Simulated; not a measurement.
Te₃As₂ (La2O3 or Ni2Al3 type, space group No. 164), the unnamed program at the PBE level (PAW), all energies at zero smearing, with the estimated change up to a 700 eV cutoff added, with one set of potentials and settings (totals compare only within such a set). Cell of 5 atoms (2 As, 3 Te): -30652.155 eV.

| element | reference phase | E (eV/atom) |
|---|---|---|
| As | R-3m, 2 atoms in the cell | -4856.1377 |
| Te | P3_221, 3 atoms in the cell | -6979.9590 |

Formation energy per atom, worked out: (-30652.155 − 2×(-4856.1377) − 3×(-6979.9590))/5 = -0.001 eV/atom (0 kJ per mol of atoms), at 0 K, without zero-point energy or fitted corrections.

Space group P-3m1 (La2O3 or Ni2Al3 type). The cell is a constructed one: a structure type filled with these elements; neither database checked (COD, Materials Project) lists it. COD files the formula under space group No. 12, so this cell is another polymorph or a model. Its standing as an ambient phase is unchecked. Symmetry was held in the PBE relaxation; its stability against distortions is not shown here. The references are the lowest solids computed at this level, not always the standard phases. Spin–orbit coupling is left out wherever it is not named.

Potentials: the later of the program's two PAW sets.
